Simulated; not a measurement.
**AcI2 in the fluorite structure**

Computed with an electronic-structure code (plane waves, PAW, 600 eV cutoff): PBEsol, scalar-relativistic, no spin polarisation, 8×8×8 k-mesh, Gaussian smearing of 0.05 eV. The datasets are the program's generated set soft_2.

```
Ac I
1.0
     0.00000    3.93103    3.93103
     3.93103    0.00000    3.93103
     3.93103    3.93103    0.00000
Ac I
1 2
Direct
  0.00000 0.00000 0.00000
  0.25000 0.25000 0.25000
  0.75000 0.75000 0.75000
```

The cell came from substitution into a structure type; whether the compound takes it is for experiment to say.

The cell has space group Fm-3m (read at 0.01 Å). In it the stress is 0.02, 0.02, 0.02, 0.00, 0.00, 0.00 GPa and the largest force component 0.000 eV/Å. Each change below starts from this cell, without further relaxation. Stress is in GPa, positive in compression, in the order xx, yy, zz, yz, xz, xy; energies are counted from the cell above and are free energies with the smearing's entropy, which match forces and stress in a metal.

What happens when atom 2 (I) is moved by 0.08 Å along z?

The energy changes by 9.8 meV per cell, and the force on it along the shift is -0.247 eV/Å (−F/u = 3.09 eV/Å²). Stress: 0.07, 0.07, 0.00, 0.00, 0.00, -0.58.
```tsv
atom	Fx (eV/Å)	Fy	Fz
Ac1	0.000	0.000	0.161
I2	0.000	0.000	-0.247
I3	0.000	0.000	0.087
```
In a harmonic crystal the energy would rise by −½F·u = ½ × 3.09 × 0.08² eV = 9.9 meV, which matches.

What stress follows from an engineering strain of 2 % in xy, atoms carried along?

0.03, 0.03, 0.05, 0.00, 0.00, -0.37 GPa; the energy changes by 2.8 meV per cell.
```tsv
atom	Fx (eV/Å)	Fy	Fz
Ac1	0.000	0.000	0.000
I2	0.000	0.000	-0.111
I3	0.000	0.000	0.111
```
The change of the stress over the strain gives a clamped-atom stiffness of about 18.7 GPa for this component.
In a harmonic crystal the energy would rise by V(½Cε² − σ₀ε), with σ₀ the stress of the unstrained cell, = 2.8 meV, which matches.

No spin–orbit coupling, a notable omission for heavy elements. The cell is a metal with an odd number of electrons, and spin polarisation wasn't tried.

Cost: 3 timed runs behind this (PBEsol single point; inputs of 3 atoms) needed 28 to 42 s of wall time each, on 4 threads (processor not recorded). The program was a development build.
